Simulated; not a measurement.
Data:

AlAg:
```cif
data_Ag4Al4
_chemical_formula_sum 'Ag4 Al4'
_space_group_name_H-M_alt 'Fm-3m'
_space_group_IT_number 225
_space_group_name_Hall '-F 4 2 3'
_cell_length_a 5.31971
_cell_length_b 5.31971
_cell_length_c 5.31971
_cell_angle_alpha 90.000
_cell_angle_beta 90.000
_cell_angle_gamma 90.000
loop_
_atom_site_label
_atom_site_type_symbol
_atom_site_symmetry_multiplicity
_atom_site_Wyckoff_symbol
_atom_site_fract_x
_atom_site_fract_y
_atom_site_fract_z
_atom_site_occupancy
Ag1 Ag 4 a 0.00000 0.00000 0.00000 1
Al1 Al 4 b 0.50000 0.50000 0.50000 1
```
(The calculation used a cell of 2 atoms; values per cell refer to that cell.)

This is the PBEsol-relaxed structure.

Question: All from DFT-PBEsol with PAW potentials, unless another level is named. Estimate the density of states at the Fermi level.

Answer: 0.39 states/eV per atom (mean over ±0.08 eV).

Question: And the formation energy from the elements (no fitted shifts)?

Answer: 0.26 eV/atom.

Question: Next, the gap with spin–orbit coupling?

Answer: none (metallic).

The start of the workflow was typed in or built on a structure type; neither database checked (COD, Materials Project) lists it. Its standing as an ambient phase is unchecked. The PBEsol relaxation kept the symmetry of its start. At this level the phase is mechanically unstable. The run is not spin-polarised. The volume moved by 18 % from the start of the relaxation. Its formation energy is positive at this level, so the cell may be metastable or incomplete. The references are the lowest solids computed at this level, not always the standard phases. Scalar-relativistic: spin–orbit coupling is off unless named, which matters more the heavier the elements.

Potentials: the earlier of the program's two PAW sets. The files were generated under PBE; for other functionals the program regenerates the frozen cores, and for LDA and PBEsol the local potential too.
